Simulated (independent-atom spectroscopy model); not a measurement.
Simulated: specular X-ray reflectivity by Parratt recursion with Névot-Croce roughness and Henke factors; no beam divergence or background; θ is the grazing angle of incidence, not 2θ. Photon energy 8047.8 eV (λ = 1.5406 Å).

Task: A film of HfN lies on Si (density 2.33 g/cm³, roughness 0.15 nm). What thickness, density and surface roughness give this curve?

```
θ (°)  log₁₀ R
  0.1    -0.01
 0.15    -0.02
  0.2    -0.03
 0.25    -0.04
  0.3    -0.06
 0.35    -0.08
  0.4    -0.11
 0.45    -0.22
  0.5    -0.77
 0.55    -1.15
  0.6    -1.00
 0.65    -1.55
  0.7    -2.34
 0.75    -1.65
  0.8    -1.64
 0.85    -2.13
  0.9    -3.22
 0.95    -2.29
    1    -2.09
 1.05    -2.32
  1.1    -3.15
 1.15    -3.24
  1.2    -2.59
 1.25    -2.53
  1.3    -2.87
 1.35    -4.02
  1.4    -3.41
 1.45    -2.92
  1.5    -2.91
 1.55    -3.31
  1.6    -4.80
 1.65    -3.66
  1.7    -3.22
 1.75    -3.24
  1.8    -3.66
 1.85    -5.56
  1.9    -3.92
 1.95    -3.51
    2    -3.53
 2.05    -3.96
```

Result: The curve was made with thickness 17.2 nm, density 13.21 g/cm³ and roughness 0.32 nm. In a fit the fringe spacing fixes the thickness, the fringe contrast, and the critical angle where the film's is the higher one, the density, and the decay at high angle the roughness. Three successive clear minima on this grid, from 1.35° to 1.85°, give λ/(2Δsin θ) ≈ 18 nm without a refraction correction.
